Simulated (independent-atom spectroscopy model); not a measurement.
## Angle-resolved photoemission from 0.87 nm V on MgO

Model calculation of the angle-resolved photoelectron peak ratio of a uniform film on a substrate, with effective attenuation lengths from TPP-2M inelastic mean free paths (nominal band gaps) corrected for elastic scattering by the single-scattering albedo, Dirac-Hartree-Slater cross sections, magic-angle geometry in the dipole approximation. Angles are from the surface normal. Film V (6.01 g/cm³) on MgO (3.58 g/cm³), photon energy 1486.7 eV, peaks V 2p3/2 (film) and Mg 1s (substrate).

Attenuation lengths: 1.49 nm for the film peak in the film, 0.413 nm for the substrate peak in the film and 0.545 nm in the substrate.

The ratio is R = R∞·[1 − exp(−d/(L_f cos θ))]/exp(−d/(L_s cos θ)), with L_f and L_s the first two lengths and R∞ = 1.970 the ratio of the bulk signals, which holds the third.

```
emission angle (°)  film/substrate ratio
                 0                  7.17
                10                  7.49
                20                  8.59
                30                  11.0
                40                  16.5
                45                  21.8
                50                  31.2
                55                  49.7
```
